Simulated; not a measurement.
A starting guess for TlBr:

```yaml
crystal:
  lattice:
    - [0.00000, 3.29112, 3.29112]
    - [3.29112, 0.00000, 3.29112]
    - [3.29112, 3.29112, 0.00000]
  atoms:
    - { symbol: Br, position: [0.00000, 0.00000, 0.00000] }
    - { symbol: Tl, position: [0.50000, 0.50000, 0.50000] }
```

Problem. What pressure does PBEsol (plane waves, PAW) find here?

Solution. -0.2 GPa.

Problem. Cell and atoms are relaxed under the start's symmetry. What changes?

Solution. The volume shrinks by 1.0 % and the energy changes by 0 meV/atom; space group Fm-3m. Structure at the end of this first relaxation, on a coarse k-mesh:
```yaml
crystal:
  lattice:
    - [0.00000, 3.27983, 3.27983]
    - [3.27983, 0.00000, 3.27983]
    - [3.27983, 3.27983, 0.00000]
  atoms:
    - { symbol: Br, position: [0.00000, 0.00000, 0.00000] }
    - { symbol: Tl, position: [0.50000, 0.50000, 0.50000] }
```

The cell is a constructed one: a structure type filled with these elements; the Crystallography Open Database copy checked does not list it. COD files the formula under space group No. 221, so this cell is another polymorph or a model. Its standing as an ambient phase is unchecked. The cell was relaxed with PBEsol under the symmetry of its start; its stability against distortions is not shown here. Spin–orbit coupling is left out wherever it is not named.

Potentials: the later of the program's two PAW sets.
